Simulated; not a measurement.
Li$_{2}$Se (anti-fluorite, Fm-3m), plane-wave PAW LDA: ε∞ = 4.45, cell volume 50.02 Å³. Infrared-active transverse modes:

```csv
ω_TO (cm⁻¹),oscillator strength S_xx (e²/amu)
302.2,0.2873
```

### Question
Compute the static dielectric constant.

### Answer
Each mode adds (4.921e7/V) S/ω²: 3.09. So ε0 = 7.55.

### Question
What LO frequency does the Lyddane–Sachs–Teller relation give?

### Answer
ω_LO = ω_TO √(ε0/ε∞) = 393 cm⁻¹.

The LDA relaxation kept the symmetry of its start; phonons on a q-mesh show no instability. Spin–orbit coupling is left out wherever it is not named.

Potentials: the later of the program's two PAW sets.
